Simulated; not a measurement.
Task: YB2 in space group P6/mmm (No. 191; Y on 1a, B on 2d) is relaxed with plane-wave PAW PBE. What lattice parameters of the conventional cell result?

Result: a = 3.297 Å, c = 3.856 Å.

Task: Is it a metal or does it have a gap at this level?

Result: No gap at this level.

The first step of the workflow began from a Materials Project structure, measured or hypothetical; the Crystallography Open Database files this formula in space group No. 191, but the cells were not matched. Whether it is the stable phase at ambient conditions was not checked. Symmetry was held in the PBE relaxation; whether a distortion lowers the energy is not shown. The run is not spin-polarised. Spin–orbit coupling is left out wherever it is not named.

Potentials: the later of the program's two PAW sets.
